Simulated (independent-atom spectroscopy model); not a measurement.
## Dy₂CuTe₂S₂O₁₄: ion backscattering

Material: Dy₂CuTe₂S₂O₁₄, density 5.34 g/cm³ (from a DFT-relaxed cell). Calculated for a thin film: kinematic factor at the mean atomic weight, Rutherford cross section in the laboratory frame with L'Ecuyer screening, area = atoms × cross section. Energy loss, isotope splitting and nuclear resonances are left out, resolution is ideal, and atoms about as light as the ion give no peak.

Input settings:

```yaml
task: "rbs"
elements: ["Dy", "Cu", "Te", "S", "O"]
counts: [2, 1, 2, 2, 14]
density: 5.34   # g/cm^3
ion: "He"
ion_energy: 2.0   # MeV
scattering_angle: 170   # deg
```

Conditions: 2 MeV ⁴He ions, scattering angle 170°.

```
energy (keV)  assignment  relative intensity  kinematic factor  cross section (b/sr)
         725           O                 9.2            0.3625                0.0741
        1215           S                 5.8            0.6076                 0.326
        1557          Cu                 9.7            0.7785                  1.09
        1766          Te                62.3            0.8829                  3.52
        1814          Dy               100.0            0.9068                  5.65
```

**Question.** How do the shares of the listed intensity compare with the atomic fractions?

**Answer.** Dy: 53.5 % of the intensity, 9.5 % of the atoms; Te: 33.3 % of the intensity, 9.5 % of the atoms; Cu: 5.2 % of the intensity, 4.8 % of the atoms; O: 4.9 % of the intensity, 66.7 % of the atoms; S: 3.1 % of the intensity, 9.5 % of the atoms. The Rutherford cross section grows roughly as Z².
